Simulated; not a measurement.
An input:

Input:
```yaml
crystal:
  lattice:
    - [4.3481637807, 0.0, 0.0]
    - [0.0, 4.3481637807, 0.0]
    - [0.0, 0.0, 4.3481637807]
  atoms:
    - { symbol: Sn, position: [0.0, 0.0, 0.0] }
    - { symbol: O, position: [0.5, 0.5, 0.5] }
    - { symbol: Mg, position: [0.5, 0.5, 0.0] }
    - { symbol: Mg, position: [0.5, 0.0, 0.5] }
    - { symbol: Mg, position: [0.0, 0.5, 0.5] }
kpoints:
  mp_grid: { grid: [10, 10, 10] }
  band_path:
    path:
      - [[0.0, 0.0, 0.0], [0.0, 0.5, 0.0], [0.5, 0.5, 0.0], [0.0, 0.0, 0.0], [0.5, 0.5, 0.5], [0.0, 0.5, 0.0]]  # Γ-X-M-Γ-R-X
      - [[0.5, 0.5, 0.5], [0.5, 0.5, 0.0]]  # R-M
    npoints: 18
basis: { xc_grid: 2 }
hamiltonian:
  xc: pbesol
  pseudopotentials: { paw: { folder: ./paw }, kind: paw }
scf:
  n_extra_bands: 10
  convergence: { dr2_threshold: 0.0000000001 }
  occupations: { method: gaussian, width: 0.05 }
checkpoint: { write: metal.run }
output:
  forces: true
  stress: true
  eigenvalues: true
  cutoff_correction: 700 eV
  dos:
    e_range: [-15.0, 12.0]
    de: 0.05
    nscf_kmesh: { grid: [14, 14, 14] }
    projected: { site_lists: { cell: [Mg, O, Sn] } }
```

**Question.** How many symmetry operations and irreducible k-points will the run report?

**Answer.** 48 operations, 56 of 1000 k-points.

**Question.** With a cutoff of 420 eV, how many plane waves at Γ?

**Answer.** 1575.

It took around 30 core-seconds (rough) on shared server cores.

Space group Pm-3m (anti-perovskite). The start of the workflow was typed in or built on a structure type; neither database checked (COD, Materials Project) lists it. Whether it is the stable phase at ambient conditions was not checked. The PBEsol relaxation kept the symmetry of its start; of distortions, only those at the zone centre were tested. Spin–orbit coupling is left out wherever it is not named.

Potentials: the earlier of the program's two PAW sets. The files were generated under PBE; for other functionals the program regenerates the frozen cores, and for LDA and PBEsol the local potential too.

The program is a plane-wave DFT code.
